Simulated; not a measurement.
Input:

Input:
```yaml
crystal:
  lattice:
    - [2.8237968646, 1.6303198799, 4.5766569918]
    - [-2.8237968646, 1.6303198799, 4.5766569918]
    - [0.0, -3.2606397599, 4.5766569918]
  atoms:
    - { symbol: La, position: [0.5368000426, 0.5368000426, 0.5368000426] }
    - { symbol: La, position: [0.0368000426, 0.0368000426, 0.0368000426] }
    - { symbol: W, position: [0.7854672642, 0.7854672642, 0.7854672642] }
    - { symbol: W, position: [0.2854672642, 0.2854672642, 0.2854672642] }
    - { symbol: N, position: [0.0003897002, 0.1032560082, 0.5557769849] }
    - { symbol: N, position: [0.5557769849, 0.0003897002, 0.1032560082] }
    - { symbol: N, position: [0.1032560082, 0.5557769849, 0.0003897002] }
    - { symbol: N, position: [0.0557769849, 0.6032560082, 0.5003897002] }
    - { symbol: N, position: [0.6032560082, 0.5003897002, 0.0557769849] }
    - { symbol: N, position: [0.5003897002, 0.0557769849, 0.6032560082] }
kpoints:
  mp_grid: { grid: [6, 6, 6] }
hamiltonian:
  xc: pbesol
  pseudopotentials: { kind: paw }
scf:
  occupations: { method: fixed }
phonons:
  method: dfpt
  response_accuracy: low
  eigenvectors: true
  rigid_motions: translations
  dielectric: true
```

Output (shortened):

```
Pseudopotential: La, paw, valence charge 11
Pseudopotential: W, paw, valence charge 14
Pseudopotential: N, paw, valence charge 5
Functional definition: PBEsol
Crystal: 10 atoms, lattice volume = 126.417 Å³
Basis set: ecut = 420 eV, 2445 PW (Γ), exchange–correlation on 80×80×80 points (8 copies of the dense FFT grid, shifted against one another)
Bands: 50, of which v1, the nominal top of the filled ones, is band 40 counted from 1 (39 counted from 0)
Symmetry: 6 space group operations
k-points: 112 of 216 (irreducible under 1 space group operation, time reversal used)
SCF iter   1: F=—  HF=-35117.988520 eV  |F-HF|=—  |Δ(HF+E_count)|=         —  Δρ=1.01e-2  dr2=1.14e-1  ethr=1.77e-3  ⟨swp⟩=4.0  Hψ=19239  notcnv=0  defer=839
preconditioner: auto → Resta (q_TF=auto, 2.528 Å⁻¹)
SCF iter   2: F=—  HF=-35117.965933 eV  |F-HF|=—  |Δ(HF+E_count)|=   2.26e-2  Δρ=3.33e-3  dr2=1.57e-2  ethr=1.42e-4  ⟨swp⟩=2.5  Hψ=9467  notcnv=0  defer=894
SCF iter   3: F=—  HF=-35117.963660 eV  |F-HF|=—  |Δ(HF+E_count)|=   2.27e-3  Δρ=1.77e-3  dr2=3.38e-3  ethr=1.96e-5  ⟨swp⟩=3.0  Hψ=7493  notcnv=0  defer=891
SCF iter   4: F=—  HF=-35117.963441 eV  |F-HF|=—  |Δ(HF+E_count)|=   2.18e-4  Δρ=8.38e-4  dr2=8.74e-4  ethr=4.23e-6  ⟨swp⟩=3.0  Hψ=8909  notcnv=0  defer=891
SCF iter   5: F=—  HF=-35117.963355 eV  |F-HF|=—  |Δ(HF+E_count)|=   8.69e-5  Δρ=1.94e-4  dr2=5.51e-5  ethr=1.09e-6  ⟨swp⟩=2.0  Hψ=7054  notcnv=0  defer=891
SCF iter   6: F=—  HF=-35117.963351 eV  |F-HF|=—  |Δ(HF+E_count)|=   3.19e-6  Δρ=2.73e-5  dr2=1.34e-6  ethr=6.89e-8  ⟨swp⟩=2.0  Hψ=7297  notcnv=0  defer=877
SCF iter   7: F=—  HF=-35117.963347 eV  |F-HF|=—  |Δ(HF+E_count)|=   3.89e-6  Δρ=2.45e-6  dr2=5.80e-9  ethr=1.67e-9  ⟨swp⟩=2.0  Hψ=9197  notcnv=0  defer=749
SCF iter   8: F=—  HF=-35117.963347 eV  |F-HF|=—  |Δ(HF+E_count)|=   4.23e-9  Δρ=4.40e-7  dr2=1.93e-10  ethr=7.25e-12  ⟨swp⟩=2.0  Hψ=9519  notcnv=0  defer=749
SCF iter   9: F=-35117.963347 eV  HF=-35117.963347 eV  |F-HF|=2.91e-11  |Δ(HF+E_count)|=  5.82e-11  Δρ=6.82e-8  dr2=4.14e-12  ethr=1.00e-12  ⟨swp⟩=19.7  Hψ=39113  notcnv=0
SCF 1 converged in 9 iterations: F = -35117.963347 eV  dr2 = 4.14e-12
NSCF: frozen V_eff on 6 k-points
DFPT response loops at Γ: preconditioner auto → Resta (q_TF=auto, 2.528 Å⁻¹)  ε∞=7.6 (no band partly filled) …
── the response to a field inside a basis, on 8×8×8 k-points: an SCF that follows is theirs, and a resumed run solves both again ──
Crystal: 10 atoms, lattice volume = 126.417 Å³
Bands: 41, of which v1, the nominal top of the filled ones, is band 40 counted from 1 (39 counted from 0)
k-points: 60 of 512 (time reversal used)
SCF iter   1: F=—  HF=-35117.744346 eV  |F-HF|=—  |Δ(HF+E_count)|=         —  Δρ=4.93e-4  dr2=9.92e-5  ethr=1.00e-1
preconditioner: auto → Resta (q_TF=auto, 2.528 Å⁻¹)
SCF iter   2: F=—  HF=-35117.744385 eV  |F-HF|=—  |Δ(HF+E_count)|=   3.86e-5  Δρ=2.79e-4  dr2=3.90e-5  ethr=1.24e-7
SCF iter   3: F=—  HF=-35117.744406 eV  |F-HF|=—  |Δ(HF+E_count)|=   2.11e-5  Δρ=9.85e-5  dr2=1.18e-5  ethr=4.87e-8
SCF iter   4: F=—  HF=-35117.744404 eV  |F-HF|=—  |Δ(HF+E_count)|=   1.99e-6  Δρ=1.80e-5  dr2=2.52e-7  ethr=1.48e-8
SCF iter   5: F=-35117.744404 eV  HF=-35117.744404 eV  |F-HF|=6.57e-9  |Δ(HF+E_count)|=   1.46e-7  Δρ=4.79e-6  dr2=2.81e-8  ethr=3.15e-10
SCF 1 converged in 5 iterations: F = -35117.744404 eV  dr2 = 2.81e-8
DFPT response loops at Γ: preconditioner auto → Resta (q_TF=auto, 2.528 Å⁻¹)  ε∞=7.7 (no band partly filled) …
WARN: field response: ε∞ stands inside a basis, on 8×8×8 points …
phonon interpolation: 4 periodic images of 4 blocks of the force constants (a block to an ordered pair of atoms and a translation) lie up to 1.25e-3 Å farther …
SCF converged after 9 iterations
Free energy (F): -35117.963347 eV
Harris-Foulkes:  -35117.963347 eV  (|F-HF|=2.91e-11)
Internal energy: -35117.963347 eV  (E = F + TS)
E sigma→0 (E₀):  -35117.963347 eV
Fermi energy:    14.389404 eV
--- Per-component energies (eV) ---
  E_band       = -186.700087
  E_kinetic    = 2065.194244
  E_local      = -3296.776684  (includes V_loc(G=0)·N_el)
  E_nonlocal   = 473.282628
  E_hartree    = 1149.668598
  E_xc         = -1165.885879
  E_vxc        = -1229.753664  (∫ρ·V_xc dr)
  E_paw        = -28263.413639  (= ΣΔE_a)
  E_vpaw       = -497.984266  (= ΣTr[D̂ρ^β])
  E_aug_tail   = 0.000464  (compensation charges beyond the density's cutoff)
  E_ewald      = -6080.984275
  E_core_change = 0.951196  (= ΣΔE_core)
  E_smearing   =  0.000000  (= −TS)
  E_closure    = 0.000000  (closes the sum)
  Σ components = -35117.963347   (vs F -35117.963347, Δ=0.00e0)
  [band-id]    e_kinetic+e_local+e_nonlocal+2·e_hartree+e_vxc+e_vpaw+e_augmentation_tail = -186.700082   (vs E_band -186.700087, Δ=4.59e-6)
--- Band table (eV; the first three rows and the last of 112) ---
  k-point 0: bands = ["-59.9885", "-59.9878", "-24.3338", "-24.3338", "-24.3079", "-24.3079", "-24.3069", "-24.2819", "-16.7455", "-16.6070", "-1.3064", "-1.3064", "-1.0969", "-0.8261", "-0.5964", "-0.5964", "-0.1983", "1.1205", "1.1205", "1.8586", "1.9034", …
  k-point 1: bands = ["-59.9884", "-59.9879", "-24.3322", "-24.3321", "-24.3099", "-24.3097", "-24.3053", "-24.2836", "-16.7343", "-16.6156", "-1.3533", "-1.3504", "-1.2275", "-1.0638", "-0.7082", "-0.5552", "0.3220", "1.2124", "1.2327", "1.7213", "1.9014", …
  k-point 2: bands = ["-59.9883", "-59.9880", "-24.3278", "-24.3274", "-24.3151", "-24.3145", "-24.3008", "-24.2883", "-16.7060", "-16.6389", "-1.6376", "-1.4953", "-1.2159", "-1.0503", "-0.8646", "-0.7115", "1.1036", "1.3684", "1.4501", "1.7030", "1.8860", …
  k-point 111: bands = ["-59.9882", "-59.9882", "-24.3210", "-24.3210", "-24.3210", "-24.3210", "-24.2953", "-24.2953", "-16.6712", "-16.6712", "-1.5329", "-1.5329", "-1.0976", "-1.0976", "-1.0976", "-1.0976", "1.6239", "1.6239", "1.7759", "1.7759", "1.7759", …
--- Phonons (Γ-DFPT): 7 representative perturbations + reference, on 112 of 216 k-points (Σ response iterations 22) ---
  ASR residual: 3.596e-4 → 0.000e0 eV/Å²; symmetrization residual: 1.521e-4 eV/Å²
  ASR residual per site (eV/Å²): 1.12e-4 1.12e-4 1.54e-4 1.54e-4 3.29e-4 2.07e-4 3.60e-4 3.60e-4 3.29e-4 2.07e-4
  Γ frequencies (cm⁻¹): 0.00 0.00 0.00 86.32 86.32 127.60 131.82 132.96 132.96 142.53 142.53 196.68 196.68 235.40 240.66 240.66 254.60 299.63 322.63 329.14 329.14 477.67 483.64 483.64 654.88 654.88 703.96 703.96 715.20 972.82
  ε∞ (high-frequency dielectric tensor):
       15.564554     0.000000     0.000000
        0.000000    15.564554     0.000000
        0.000000     0.000000    12.627188
  ε⁰ (static dielectric tensor: ions relaxed, cell fixed):
      107.981923     0.000000     0.000000
        0.000000   107.981923     0.000000
        0.000000     0.000000    41.890134
  ε⁰ − ε∞ (ionic part):
       92.417370     0.000000     0.000000
        0.000000    92.417370     0.000000
        0.000000     0.000000    29.262946
  softest optical mode at Γ: 86.32 cm⁻¹; the repairs (sum rule, projections) moved no ω² at Γ by more than (10.01 cm⁻¹)²
  Born effective charges Z* (e; rows j = field, columns β = displacement):
    site 0:
         4.56585   -0.46199    0.00000
         0.46199    4.56585    0.00000
         0.00000    0.00000    4.07518
    site 1:
         4.56585    0.46199    0.00000
        -0.46199    4.56585    0.00000
         0.00000    0.00000    4.07518
    site 2:
        10.33341    0.77776    0.00000
        -0.77776   10.33341    0.00000
         0.00000    0.00000    6.64093
    site 3:
        10.33341   -0.77776    0.00000
         0.77776   10.33341    0.00000
         0.00000    0.00000    6.64093
    site 4:
        -3.15241   -0.28278   -0.14503
        -0.57858   -6.78043   -1.85331
        -0.27718   -1.72387   -3.57204
    site 5:
        -6.24640   -1.20774    1.67753
        -1.50354   -3.68644    0.80105
         1.63151    0.62189   -3.57204
    site 6:
        -5.50045    1.93421   -1.53250
         1.63842   -4.43239    1.05225
        -1.35433    1.10198   -3.57204
    site 7:
        -5.50045   -1.93421    1.53250
        -1.63842   -4.43239    1.05225
         1.35433    1.10198   -3.57204
    site 8:
        -3.15241    0.28278    0.14503
         0.57858   -6.78043   -1.85331
         0.27718   -1.72387   -3.57204
    site 9:
        -6.24640    1.20774   -1.67753
         1.50354   -3.68644    0.80105
        -1.63151    0.62189   -3.57204
  Z* charge neutrality: 1.320e-2 e pre-enforcement
  solved inside a basis spanned on kpoints, on 8×8×8 k-points, its susceptibility summed on 10×10×10: ε∞ is read to err by 8.0e-2, Z* by 5.0e-2 e (field_mesh …
  optical modes at Γ without the LO–TO term, one row a degenerate level:
      ω (cm⁻¹)  modes    IR ((D/Å)²/amu)
         86.32      2            20.1317
        127.60      1             0.0000
        131.82      1             7.4065
        132.96      2             0.3717
        142.53      2             9.8544
        196.68      2             9.0618
        235.40      1             0.0000
        240.66      2           400.0674
        254.60      1             0.2391
        299.63      1           106.8904
        322.63      1             0.0000
        329.14      2            14.2002
        477.67      1             0.0000
        483.64      2             1.1233
        654.88      2           187.2114
        703.96      2            16.6755
        715.20      1            58.2727
        972.82      1             0.0000
  optical modes at Γ + LO–TO along q̂ = [1.0000, 0.0000, 0.0000]:
      ω (cm⁻¹)  modes    IR ((D/Å)²/amu)
         86.32      1            10.0659
         95.62      1             0.2329
        127.60      1             0.0000
        131.82      1             7.4065
        132.96      1             0.1858
        133.06      1             0.0029
        142.53      1             4.9272
        145.31      1             0.1074
        196.68      1             4.5309
        197.69      1             0.0295
        235.40      1             0.0000
        240.66      1           200.0337
        254.60      1             0.2391
        299.63      1           106.8904
        322.63      1             0.0000
        325.69      1             0.5740
        329.14      1             7.1001
        465.40      1            64.8909
        477.67      1             0.0000
        483.64      1             0.5617
        486.85      1            12.5781
        654.88      1            93.6057
        698.91      1             4.4029
        703.96      1             8.3378
        715.20      1            58.2727
        794.05      1           246.5301
        972.82      1             0.0000
  optical modes at Γ + LO–TO along q̂ = [0.0000, 1.0000, 0.0000]:
      ω (cm⁻¹)  modes    IR ((D/Å)²/amu)
         86.32      1            10.0659
         95.62      1             0.2329
        127.60      1             0.0000
        131.82      1             7.4065
        132.96      1             0.1858
        133.06      1             0.0029
        142.53      1             4.9272
        145.31      1             0.1074
        196.68      1             4.5309
        197.69      1             0.0295
        235.40      1             0.0000
        240.66      1           200.0337
        254.60      1             0.2391
        299.63      1           106.8904
        322.63      1             0.0000
        325.69      1             0.5740
        329.14      1             7.1001
        465.40      1            64.8909
        477.67      1             0.0000
        483.64      1             0.5617
        486.85      1            12.5781
        654.88      1            93.6057
        698.91      1             4.4029
        703.96      1             8.3378
        715.20      1            58.2727
        794.05      1           246.5301
        972.82      1             0.0000
  optical modes at Γ + LO–TO along q̂ = [0.0000, 0.0000, 1.0000]:
      ω (cm⁻¹)  modes    IR ((D/Å)²/amu)
         86.32      2            20.1317
        127.60      1             0.0000
        132.96      2             0.3717
        142.53      2             9.8544
        142.99      1             0.6919
        196.68      2             9.0618
        235.40      1             0.0000
        240.66      2           400.0674
        254.69      1             0.0053
        322.63      1             0.0000
        329.14      2            14.2002
        456.62      1            66.4290
        477.67      1             0.0000
        483.64      2             1.1233
        654.88      2           187.2114
        703.96      2            16.6755
        787.76      1           105.6825
        972.82      1             0.0000
```

Cost: around 18 core-minutes (rough) on shared cores.

Space group R3c. The workflow started from a Materials Project entry (that database holds measured and hypothetical structures alike); the Crystallography Open Database copy checked does not list it. Its standing as an ambient phase is unchecked. The PBEsol relaxation kept the symmetry of its start; phonons on a q-mesh show no instability. The run is not spin-polarised. Spin–orbit coupling is left out wherever it is not named.

Potentials: the later of the program's two PAW sets.

The program is a plane-wave DFT code.
